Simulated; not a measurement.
In LDA (plane waves, PAW), MoSe2 in the trigonal phase (R3m; Mo on 3a, Se on 3a, Se on 3a) relaxes to a = 3.253 Å, c = 19.030 Å. Mo has 6 nearest neighbours from 2.50 Å (trigonal prismatic); Se on 3a has 3 nearest neighbours from 2.50 Å (trigonal pyramidal); Se on 3a has 3 nearest neighbours from 2.50 Å (trigonal pyramidal). Against the elements it lies at -0.73 eV/atom, with no fitted shifts.

The Kohn–Sham gap is 0.73 eV (indirect). HSE06 on the same cell gives 1.26 eV. Gap from LDA with spin–orbit coupling: 0.71 eV. Electrons at the band edge weigh 0.44, 0.51, 0.69 mₑ (principal values). The hole mass is 0.78, 0.78, 1.4 mₑ (principal values).

Perturbation theory gives ε∞ = 16.9 (xx = yy), 9.05 (zz). Born charges are Mo -1.64, Se +0.79 to +0.85 e. Bader charges are Mo +0.90, Se -0.45 e.

The first step of the workflow began from a Materials Project structure, measured or hypothetical; the Crystallography Open Database copy checked does not list it. It is not the phase usual at ambient conditions (space group No. 194). Symmetry was held in the LDA relaxation; whether a distortion lowers the energy is not shown. No spin polarisation was allowed. A crystal of weakly bound layers computed without a dispersion correction: the cell and the soft elastic constants depend strongly on that. The references are the lowest solids computed at this level, not always the standard phases. Scalar-relativistic: spin–orbit coupling is off unless named, which matters more the heavier the elements.

Potentials: the later of the program's two PAW sets.
